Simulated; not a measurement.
Y:
```cif
data_Y2
_chemical_formula_sum 'Y2'
_space_group_name_H-M_alt 'P 1'
_space_group_IT_number 1
_cell_length_a 4.83000
_cell_length_b 4.83000
_cell_length_c 4.83000
_cell_angle_alpha 60.000
_cell_angle_beta 60.000
_cell_angle_gamma 60.000
loop_
_space_group_symop_operation_xyz
  'x, y, z'
loop_
_atom_site_label
_atom_site_type_symbol
_atom_site_fract_x
_atom_site_fract_y
_atom_site_fract_z
_atom_site_occupancy
Y1 Y 0.00000 0.00000 0.00000 1
Y2 Y 0.25000 0.25000 0.25000 1
```

Relaxed with PBEsol.

**Question.** Decompose the optical modes at the zone centre into irreducible representations, and say which are infrared and Raman allowed.

**Answer.** Point group m-3m: Γ_opt = T2g. Infrared: none. Raman: T2g.

**Question.** Assign frequencies (DFPT, PBEsol (plane waves, PAW)).

**Answer.** T2g 85 cm⁻¹.

Space group Fd-3m (diamond). The start of the workflow was typed in or built on a structure type; neither database checked (COD, Materials Project) lists it. It is not the phase usual at ambient conditions (space group No. 194). The cell was relaxed with PBEsol under the symmetry of its start. At this level the phase is mechanically unstable. The run is not spin-polarised. The volume moved by -24 % from the start of the relaxation. As this level gives no gap, phonon frequencies hold no LO–TO term and depend on the k-mesh and smearing (Fermi–Dirac, 0.1 eV here).

Potentials: the earlier of the program's two PAW sets. The files were generated under PBE; for other functionals the program regenerates the frozen cores, and for LDA and PBEsol the local potential too.
